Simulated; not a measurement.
K2S:
```
CELL_PARAMETERS angstrom
      0.00000     3.70317     3.70317
      3.70317     0.00000     3.70317
      3.70317     3.70317     0.00000
ATOMIC_POSITIONS crystal
  K  0.75000 0.75000 0.75000
  K  0.25000 0.25000 0.25000
  S  0.00000 0.00000 0.00000
```

Relaxed with r²SCAN.

### Question
Give the optical modes at the zone centre with their infrared activity from DFPT, plane-wave PAW r²SCAN.

### Answer
Transverse frequencies, without the LO–TO term; a row sums one degenerate level.

```
ω (cm⁻¹)  degeneracy  IR ((D/Å)²/amu)     activity  symmetry
--------  ----------  ---------------  -----------  --------
127                3             0.00  IR-inactive       T2g
169                3            11.35           IR       T1u
```

### Question
How high does the top mode go among those that the LO–TO term moves?

### Answer
236 cm⁻¹ for q along x.

Space group Fm-3m (anti-fluorite). The r²SCAN relaxation kept the symmetry of its start; of distortions, only those at the zone centre were tested.

Potentials: the later of the program's two PAW sets.
